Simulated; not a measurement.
**Data sheet: CuC6 (DFT)**

CuC6:
```
CuC6
1.0
    0.00000     3.73441    -2.16116
    0.00000     3.73441     2.16116
    3.98073     0.00000     0.00000
C Cu
6 1
Direct
  0.03133   0.96867   0.00000
  0.03409   0.62732   0.00000
  0.36936   0.29846   0.00000
  0.37268   0.96591   0.00000
  0.70154   0.63064   0.00000
  0.69594   0.30406   0.00000
  0.11086   0.88914   0.50000
```

Space group Amm2 (No. 38); conventional cell a = 3.9807 Å, b = 7.4688 Å, c = 4.3223 Å, α = β = γ = 90.00°.

Method: the unnamed program at the PBEsol level (PAW). The cell and atoms are relaxed at this level. Other levels are named where they apply.

### Cell and energy

```yaml
volume_per_atom: 9.18 Å³
density: 3.50 g/cm³
Formation energy from the elements (no fitted shifts): 0.39 eV/atom
```

### Electronic structure

```yaml
electronic_character: metallic (no gap)
Density of states at the Fermi level: 0.21 states/eV per atom (mean over ±0.08 eV)
```

### Mechanics

```yaml
Bulk modulus (Birch–Murnaghan fit): 61.3 GPa
Pressure derivative B′: 9.0
```

### Phonons

```yaml
highest_zone_centre_frequency: 1461 cm⁻¹
zone_centre_stability: unstable, softest mode 105i cm⁻¹
```

The start of the workflow was typed in or built on a structure type; neither database checked (COD, Materials Project) lists it. Its standing as an ambient phase is unchecked. The PBEsol relaxation kept the symmetry of its start. The run is not spin-polarised. Its formation energy is positive at this level, so the cell may be metastable or incomplete. As this level gives no gap, phonon frequencies hold no LO–TO term and depend on the k-mesh and smearing (Fermi–Dirac, 0.1 eV here). The references are the lowest solids computed at this level, not always the standard phases.

Potentials: the earlier of the program's two PAW sets. The files were generated under PBE; for other functionals the program regenerates the frozen cores, and for LDA and PBEsol the local potential too.
